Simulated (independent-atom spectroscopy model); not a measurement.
AlCr₂C: neutron scattering length density

Material: AlCr₂C, density 5.452 g/cm³ (from a DFT-relaxed cell). Computed from tabulated neutron scattering lengths and cross sections; absorption goes as the wavelength, and magnetic scattering is left out.

Input settings:

```yaml
task: "neutron"
elements: ["Al", "Cr", "C"]
counts: [1, 2, 1]
density: 5.452   # g/cm^3
wavelength: 1.54   # A
hydrogen: "none present"
```

Wavelength 1.54 Å.

- Scattering length density: 3.99 × 10⁻⁶ Å⁻²
- Critical q: 0.0142 Å⁻¹
- Absorption coefficient: 0.125 cm⁻¹
- Incoherent coefficient: 0.0843 cm⁻¹
- N × coherent cross section (no crystal structure): 0.238 cm⁻¹
- 1/e length, absorption and incoherent: 47.9 mm
- X-ray scattering length density at Cu Kα (rₑNΣf₁, Henke): 43.3 × 10⁻⁶ Å⁻²
